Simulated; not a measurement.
A starting guess for Al:

```yaml
crystal:
  lattice:
    - [2.86378, 0.00000, 0.00000]
    - [-1.43189, 2.48011, 0.00000]
    - [0.00000, 0.00000, 28.05922]
  atoms:
    - { symbol: Al, position: [0.66667, 0.33333, 0.66667] }
    - { symbol: Al, position: [0.00000, 0.00000, 0.75000] }
    - { symbol: Al, position: [0.66667, 0.33333, 0.83333] }
    - { symbol: Al, position: [0.33333, 0.66667, 0.91667] }
    - { symbol: Al, position: [0.00000, 0.00000, 0.00000] }
    - { symbol: Al, position: [0.66667, 0.33333, 0.08333] }
    - { symbol: Al, position: [0.33333, 0.66667, 0.16667] }
    - { symbol: Al, position: [0.00000, 0.00000, 0.25000] }
    - { symbol: Al, position: [0.33333, 0.66667, 0.33333] }
    - { symbol: Al, position: [0.66667, 0.33333, 0.41667] }
    - { symbol: Al, position: [0.00000, 0.00000, 0.50000] }
    - { symbol: Al, position: [0.33333, 0.66667, 0.58333] }
```

**Question.** What pressure and largest force component does plane-wave PAW r²SCAN find here?

**Answer.** -3.5 GPa and 0.06 eV/Å.

**Question.** Cell and atoms are relaxed under the start's symmetry. What changes?

**Answer.** The volume shrinks by 4.1 % and the energy changes by -8 meV/atom; space group P6_3/mmc. Structure at the end of this first relaxation, on a coarse k-mesh:
```yaml
crystal:
  lattice:
    - [2.83160, 0.00000, 0.00000]
    - [-1.41580, 2.45224, 0.00000]
    - [0.00000, 0.00000, 27.53519]
  atoms:
    - { symbol: Al, position: [0.66667, 0.33333, 0.66617] }
    - { symbol: Al, position: [0.00000, 0.00000, 0.75000] }
    - { symbol: Al, position: [0.66667, 0.33333, 0.83383] }
    - { symbol: Al, position: [0.33333, 0.66667, 0.91698] }
    - { symbol: Al, position: [0.00000, 0.00000, 0.00000] }
    - { symbol: Al, position: [0.66667, 0.33333, 0.08302] }
    - { symbol: Al, position: [0.33333, 0.66667, 0.16617] }
    - { symbol: Al, position: [0.00000, 0.00000, 0.25000] }
    - { symbol: Al, position: [0.33333, 0.66667, 0.33383] }
    - { symbol: Al, position: [0.66667, 0.33333, 0.41698] }
    - { symbol: Al, position: [0.00000, 0.00000, 0.50000] }
    - { symbol: Al, position: [0.33333, 0.66667, 0.58302] }
```

The start of the workflow was typed in or built on a structure type; the Crystallography Open Database copy checked does not list it. It is not the phase usual at ambient conditions (space group No. 225). The r²SCAN relaxation kept the symmetry of its start; its stability against distortions is not shown here.

Potentials: the later of the program's two PAW sets.
